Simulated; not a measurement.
According to PBEsol (plane waves, PAW), BP in the tetragonal phase (P4_2/mnm; B on 4f, P on 4g) relaxes to a = 5.532 Å, c = 3.187 Å. Its formation energy from the elements is -295 meV/atom, with no fitted shifts.

The Kohn–Sham gap is 0.26 eV (indirect). The valence maximum lies at Γ and the conduction minimum on the Γ–Z line, 59 % of the way from Γ (2 equivalent valleys). HSE06 on the same cell gives 1.05 eV. Electrons at the band edge weigh 0.32, 0.32, 0.46 mₑ (principal values).

The bulk modulus is 1550 kbar. The relaxed-ion elastic constants in GPa are C11 = 313, C12 = 86.6, C13 = 47.7, C33 = 414, C44 = 135, C66 = 79.5. The elastic constants imply a Debye temperature near 938 K. Perturbation theory gives ε∞ = 9.33 (xx = yy), 8.39 (zz). Letting the ions move raises it to ε0 = 9.46 (xx = yy), 8.51 (zz). Born charges are B -0.53, P +0.53 e. The phonon dispersion is stable (no imaginary branch). Without the LO–TO term the highest mode at Γ lies at 860 cm^-1.

The start of the workflow was typed in or built on a structure type; neither database checked (COD, Materials Project) lists it. It is not the phase usual at ambient conditions (space group No. 216). The PBEsol relaxation kept the symmetry of its start. The references are the lowest solids computed at this level, not always the standard phases.

Potentials: the earlier of the program's two PAW sets. The files were generated under PBE; for other functionals the program regenerates the frozen cores, and for LDA and PBEsol the local potential too.
